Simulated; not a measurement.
An unnamed-code run. Input:

Unnamed-code input:
```yaml
crystal:
  lattice:
    - [0.0, 2.2426784806, 2.2426784806]
    - [2.2426784806, 0.0, 2.2426784806]
    - [2.2426784806, 2.2426784806, 0.0]
  atoms:
    - { symbol: Nb, position: [0.0, 0.0, 0.0] }
    - { symbol: C, position: [0.5, 0.5, 0.5] }
kpoints:
  mp_grid: { grid: [16, 16, 16] }
basis: { xc_grid: 2 }
hamiltonian:
  xc: pbe
  pseudopotentials: { kind: paw }
scf:
  occupations: { method: gaussian, width: 0.05 }
relax:
  f_tol: 0.01
  max_steps: 60
  cell: { stress_tol: 0.03 }
output: { eigenvalues: true }
```

Output (shortened):

```
Relaxation: its limit of steps is 60 (relax.max_steps)
Pseudopotentials: kind: paw
Pseudopotential: Nb, paw, valence charge 13
Pseudopotential: C, paw, valence charge 4
Functional definition: PBE
Crystal: 2 atoms, lattice volume = 22.560 Å³
Basis set: ecut = 420 eV, 459 PW (Γ), exchange–correlation on 48×48×48 points (8 copies of the dense FFT grid, shifted against one another)
Bands: 13, of which v1, the nominal top of the filled ones, is band 9 counted from 1 (8 counted from 0)
Symmetry: 48 space group operations
Space group: Fm-3m (ITA 225), of the structure as read, at distance tolerance 2.8e-5 Å
k-points: 145 of 4096
Initial wavefunctions: pseudopotential atomic-orbital guess
Eigensolver: davidson
Functional: x = pbe(κ = 0.804, μ = 0.2195149727645171), c = pbe(β = 0.06672455060314922)
all-band conjugate gradients solve this SCF's bands
SCF 1 converged in 6 iterations: F = -4804.316332 eV  dr2 = 1.36e-9
relax step   1: F+E_penalty+E_count = -4804.31633173 eV  Δ(F+E_penalty+E_count) = +0.000e0 eV  max|allowed force component| = 0.0 eV/Å  Δτ_max = 0.0000 Å  P = -0.079 GPa  Ω = 22.560 Å³  (6 SCF iters, dr2 threshold 1.00e-7 eV, accepted)
density extrapolation: transplant  |δρ|_rms = 6.121e-2 e/Å³  SAD shift = 3.733e-4 e/Å³
Crystal: 2 atoms, lattice volume = 22.551 Å³
Initial density: handed on by an earlier stage of this run
Initial wavefunctions: those handed on with the density
SCF 2 converged in 6 iterations: F = -4804.316346 eV  dr2 = 1.79e-13
relax step   2: F+E_penalty+E_count = -4804.31634595 eV  Δ(F+E_penalty+E_count) = -1.422e-5 eV  max|allowed force component| = 0.0 eV/Å  Δτ_max = 0.0000 Å  P = +0.041 GPa  Ω = 22.551 Å³  energy of the carried Pulay correction = +1.314e-5 eV  (6 SCF iters, dr2 …
density extrapolation: transplant  |δρ|_rms = 6.123e-2 e/Å³  SAD shift = 1.280e-4 e/Å³
Crystal: 2 atoms, lattice volume = 22.554 Å³
SCF 3 converged in 7 iterations: F = -4804.316342 eV  dr2 = 2.43e-16
relax step   3: F+E_penalty+E_count = -4804.31634184 eV  Δ(F+E_penalty+E_count) = +4.105e-6 eV  max|allowed force component| = 0.0 eV/Å  Δτ_max = 0.0000 Å  P =  0.000 GPa  Ω = 22.554 Å³  energy of the carried Pulay correction = +8.636e-6 eV  (7 SCF iters, dr2 …
Crystal: 2 atoms, lattice volume = 22.554 Å³
Initial wavefunctions: pseudopotential atomic-orbital guess (no wavefunctions were taken with the density)
SCF 4 converged in 8 iterations: F = -4804.316323 eV  dr2 = 2.60e-18
relax step   4: F+E_penalty+E_count = -4804.31632347 eV  Δ(F+E_penalty+E_count) = +1.837e-5 eV  max|allowed force component| = 0.0 eV/Å  Δτ_max = 0.0000 Å  P =  0.000 GPa  Ω = 22.554 Å³  stress off target by 4.60e-4 GPa  SCF on the basis re-selected at this …
SCF converged after 8 iterations
Stability not checked: this state was not tested for a lower state beside it, because too few of the mixer's solves of this state at the end of the SCF gave a …
Free energy (F): -4804.316323 eV
Harris-Foulkes:  -4804.316323 eV  (|F-HF|=1.82e-12)
Internal energy: -4804.315467 eV  (E = F + TS)
E sigma→0 (E₀):  -4804.315895 eV
Entropy (-TS):   -0.000856 eV (-0.428 meV/atom)
Fermi energy:    18.545167 eV
--- Per-component energies (eV) ---
  E_band       = -36.398820
  E_kinetic    = 483.862776
  E_local      = -706.975777  (includes V_loc(G=0)·N_el)
  E_nonlocal   = 143.744273
  E_hartree    = 214.897702
  E_xc         = -224.995035
  E_vxc        = -274.423724  (∫ρ·V_xc dr)
  E_paw        = -3171.278836  (= ΣΔE_a)
  E_vpaw       = -112.401789  (= ΣTr[D̂ρ^β])
  E_aug_tail   = 0.000018  (compensation charges beyond the density's cutoff)
  E_ewald      = -1543.570586
  E_smearing   = -0.000856  (= −TS)
  E_closure    = 0.000000  (closes the sum)
  Σ components = -4804.316323   (vs F -4804.316323, Δ=0.00e0)
--- Forces (eV/Å), atoms counted from 1 ---
  atom   1  Nb     0.00000000     0.00000000     0.00000000
  atom   2  C      0.00000000     0.00000000     0.00000000
  max |Σ_I F_I| component: 0.0 eV/Å
--- Stress (GPa, compression-positive) ---
       -0.000460       0.000000       0.000000
        0.000000      -0.000460       0.000000
        0.000000       0.000000      -0.000460
  P = ⅓ Tr σ = -0.0005 GPa (-0.005 kbar)
  The stress holds the Pulay correction. Without it, at fixed plane waves, as pw.x and ABINIT print it: P = -0.2342 GPa
  The stress includes an estimate of the error left by incomplete SCF convergence (largest component  0.0000 GPa; it does not cover the PAW one-centre terms).
--- Band table (eV; the first three rows and the last of 145) ---
  k-point 0: bands = ["-37.1727", "-12.9010", "-12.9010", "-12.9010", "5.1994", "17.2878", "17.2878", "17.2878", "18.3619", "18.3619", "18.3619", "18.9248", "18.9248"]
  k-point 1: bands = ["-37.1689", "-12.9338", "-12.9040", "-12.9040", "5.2972", "16.8275", "17.1173", "17.1173", "17.7902", "17.7902", "18.6276", "19.8609", "19.8609"]
  k-point 2: bands = ["-37.1579", "-13.0264", "-12.9127", "-12.9127", "5.5814", "15.9462", "16.3331", "16.3331", "17.8697", "17.8697", "18.9987", "21.1348", "21.1348"]
  k-point 144: bands = ["-37.0363", "-13.3977", "-13.3977", "-13.1933", "7.3315", "13.9855", "14.2269", "14.2269", "20.0965", "20.0965", "21.7652", "23.7031", "23.8683"]
  band table: 13 of 13 bands, residual norms ≤ 1.0e-3 eV
--- Relaxed structure (3 steps of the walk, 3 accepted, 1 SCFs on fresh bases) ---
  F+E_penalty+E_count = -4804.31632347 eV   max|allowed force component| = 0.0 eV/Å   (the final SCF, on the basis selected at the relaxed cell)
to start a new deck from the relaxed geometry:
  cell:  # Å, volume = 22.5536 Å³
    - [0.0, 2.2424817776395516, 2.2424817776395516]
    - [2.2424817776395516, 0.0, 2.2424817776395516]
    - [2.2424817776395516, 2.2424817776395516, 0.0]
  atoms:
    - { symbol: Nb, position: [0.0, 0.0, 0.0] }
    - { symbol: C, position: [0.5, 0.5, 0.5] }
```

Cost: roughly 17 core-seconds on shared cores.

The cell was relaxed with PBE under the symmetry of its start. The run is not spin-polarised. Scalar-relativistic: spin–orbit coupling is off unless named, which matters more the heavier the elements.

Potentials: the later of the program's two PAW sets.

The unnamed code is a plane-wave DFT program.
